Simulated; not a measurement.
All numbers below come from an electronic-structure code, DFT PBE, scalar-relativistic, plane waves, PAW. Settings of the last relaxation (5-atom cell): 420 eV, 12×12×4 k points, Gaussian smearing of 0.02 eV, no spin polarisation.

Formation energies are uncorrected and count from the elements' standard states at the same level.

Question: Suggest a trial structure for a trigonal semiconductor that holds O and 1 more element, with a gap near 2.6 eV, a formation energy near −1.67 eV/atom and a density near 5.2 g/cm³, in a cell of 5 atoms.

Answer: Ga2O3, space group P-3m1 (No. 164). Ga has 3 O at 1.90 Å and 3 O at 2.25 Å; around O on a site of symmetry 3m lie 3 Ga at 1.90 Å; O on a site of symmetry -3m is surrounded by 6 Ga at 2.25 Å.

```
Ga O
1.0
     3.02454    0.00000    0.00000
    -1.51227    2.61933    0.00000
     0.00000    0.00000    7.53237
Ga O
2 3
Direct
  0.66667 0.33333 0.81203
  0.33333 0.66667 0.18797
  0.66667 0.33333 0.28608
  0.33333 0.66667 0.71392
  0.00000 0.00000 0.00000
```

| Property | Result |
| --- | --- |
| Volume per atom | 11.9 Å³ |
| Density | 5.2 g/cm³ |
| Formation energy | −1.672 eV/atom |
| Gap on the 12×12×4 mesh of the 5-atom cell | 2.57 eV |

The structure comes from a generated guess, relaxed at this level; another structure or a mixture of phases may lie lower. The answer needn't be unique; the calculation gave this one.

No dispersion correction is applied, so the spacing and binding between layers, chains or molecules are poorly described. Kohn–Sham gaps at this level usually fall short of measured ones. A structure relaxed within its symmetry needn't be a true minimum. Another cell of Ga2O3 relaxed alike, in R3m, lies 72 meV/atom lower, so this cell isn't the stable form at this level.

Wall time of the runs with 5 atoms in the input, where recorded: PBE single point (2 runs), 1.7 to 6.3 s each; PBE cell relaxation (3 runs), 52 to 81 s each. They ran on one thread of Intel Xeon Platinum 8488C (Sapphire Rapids). Launch command: `dft run input.yaml --threads 1 --pin off --max-ram 2560MiB --backend cpu --events-out ev --progress --plain --runs-dir out`. This isn't a like-for-like benchmark. The hosts were shared, so the times are rough. The program was a development build.
